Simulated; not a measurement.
Is this KBr3 stable against decomposition?

All numbers below come from DFT PBE, scalar-relativistic, plane waves, PAW. All cells share a 420 eV cutoff and Γ-centred k meshes spaced at most about 0.3 Å⁻¹ (about 0.25 or finer for metals, 2π included). No spin polarisation.

The zero of energy is the elements' standard structures at the same level; no fitted shifts are applied. The references include crystalline Br.

Temperature and zero-point effects are left out. Weakly bound directions are ill-defined at this level, which has no dispersion term (KBr3 P4/mmm). A magnetic state wasn't ruled out in cells without spin, among them KBr3 P4/mmm. The reference form of Br is held partly by dispersion forces, which this level lacks.

The competitors are the elements and 1 reference phase of this chemical system (from databases or known types: KBr), relaxed at the same level; other known phases may be missing.

The candidate was reached from: SrPb3 type (P4/mmm).

```
K Br
1.0
     4.30138    0.00000    0.00000
     0.00000    4.30138    0.00000
     0.00000    0.00000    8.44285
K Br
1 3
Direct
  0.00000 0.00000 0.00000
  0.50000 0.50000 0.00000
  0.00000 0.50000 0.50000
  0.50000 0.00000 0.50000
```

The lowest competing mixture at this composition:

| phase | space group | source | share of atoms | ΔE_f (eV/atom) |
| --- | --- | --- | --- | --- |
| Br | - | element | 0.5000 | 0.000 |
| KBr | Fm-3m (No. 225) | COD | 0.5000 | -1.769 |

Q: What are the hull's energy here, the candidate's formation energy and its margin?

A: The hull lies at -0.884 eV/atom, the weighted sum of the last column. The candidate has -0.671 eV/atom, which is 0.21 eV/atom above it. The candidate matches no cell in the subsets of the Crystallography Open Database and the Materials Project at hand. A phase this far over the hull is unlikely to be made.
